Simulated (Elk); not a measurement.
# Doping Li2Pt through the nuclear charge of Pt

In a virtual crystal each site holds one averaged atom with a fractional nuclear charge, a model of a random alloy or of doping without local disorder.

The cell is held:

```
cell (Å)
  4.1860 0.0000 0.0000
  -2.0930 3.6252 0.0000
  0.0000 0.0000 2.6610
atom  nuclear charge  fractional position
  1  3.00  0.3333 0.6667 0.5000
  2  3.00  0.6667 0.3333 0.5000
  3  78.00  0.0000 0.0000 0.0000
```

The cell is entry 1523301 of the Crystallography Open Database, unrelaxed.

All numbers are PBEsol results (scalar-relativistic) from Elk 11.2.3 (with local patches), with a Γ-centred 9×9×12 k mesh, Fermi–Dirac smearing of 0.054 eV, R·Kmax = 7.5, lmax = 8, sphere radii Li 1.53, Pt 2.38 bohr, no spin polarisation. Methods: all-electron APW+lo with Dirac cores.

Spin–orbit coupling is left out of the bands (the Dirac cores keep it), which matters for the heavy atoms. Elk's basis wasn't converged run by run.

Atom 3 changes charge, and the electrons follow. A fractional atom takes the basis of the next heavier element. N(EF) comes from the interpolated density of states, gaps from the mesh and a band path.

```tsv
charges	gap (eV)	N(EF), interpolated DOS (states/eV/atom)	sphere electrons − Z, atom 3	interstitial electrons
78.00 (Pt)	0.00	0.26	-1.891	3.763
78.10 (Pt–Au)	0.00	0.26	-1.885	3.757
78.20 (Pt–Au)	0.00	0.27	?	3.752
host + 0.20 e on a uniform background	0.00	0.30	-1.852	3.909
```

Problem. What belongs in the row "78.20 (Pt–Au)", column "sphere electrons − Z, atom 3"?

Solution. -1.879.

Time and hardware: 4 timed runs behind this (inputs of 3 atoms) took 99 s to 1.8 min of wall time each, on one thread of Arm Neoverse V1. Launch command: `OMP_NUM_THREADS=1 elk`. The machines were shared, so the times are rough.
